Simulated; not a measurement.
hypothetical GeS2 (2H-MoS2 type, space group P6_3/mmc)

```
GeS2
1.0
    3.39033     0.00000     0.00000
   -1.69517     2.93611     0.00000
    0.00000     0.00000    12.64431
Ge S
2 4
Direct
  0.33333   0.66667   0.25000
  0.66667   0.33333   0.75000
  0.33333   0.66667   0.62850
  0.66667   0.33333   0.12850
  0.66667   0.33333   0.37150
  0.33333   0.66667   0.87150
```

The slice is a (0001) plane (indices of the conventional cell) through the point (0.333, 0.667, 0.872) (fractional), spanned by u = [110] and v = [1 -1 0] in vectors of this cell: u (3.39 Å) and v (5.87 Å, at 90° to u). It covers one period; positions are fractions (u, v).

Method: PBE (plane waves to 420 eV, PAW, scalar-relativistic). k mesh 16×16×4. Near the nuclei the fields are pseudised (PAW); where an atom keeps semicore shells as valence, they peak there. GeS2 was placed on the 2H-MoS2 prototype; in this space group it isn't among the measured cells at hand, so it is a hypothetical phase, unless it forms under other conditions. GeS2 was relaxed with its symmetry unable to fall.

Sketch the electron localisation function (ELF) on this plane as a map.


```
|xxxxxx9999885511001155889999xxxx|
|xxxx99999988441100114488999999xx|
|88999999996633110011336699999999|
|99999988774422000000224477889999|
|88887766442211000000112244667788|
|66554422110000001100000011224455|
|22111100000011222222110000001111|
|00000000112244556655442211000000|
|00000011336688889988886633110000|
|00001144668899999999998866441100|
|00002266889999999999999988662200|
|00114477999988xxxxxx889999774411|
|001155889999xxxxxxxxxx9999885511|
|001155889999xxxxxxxxxx9999885511|
|001155889999xxxxxxxxxx9999885511|
|00114488999999xxxxxx999999884411|
|00113366999999998899999999663311|
|00002244778899999999998877442200|
|00001122446677888888776644221100|
|11000000112244556655442211000000|
|22221100000011112211110000001122|
|66554422110000000000000011224455|
|99888866331100000000001133668888|
|99999988664411000000114466889999|
|99999999886622000000226688999999|
|xxxx88999977441100114477999988xx|
|xxxxxx9999885511001155889999xxxx|
|xxxxxx9999885511001155889999xxxx|
```
Scale: ten equal steps from 0.03 (start of '0') to 0.85 (end of '9'), in the order '0123456789'. Values: electron localisation function (ELF). The map has 16 points along u (two characters each, u = 0 at the left) and 28 along v (v = 0 in the bottom row). Points within 0.5 Å of a nucleus are blanked (x), as the pseudised field means little there.
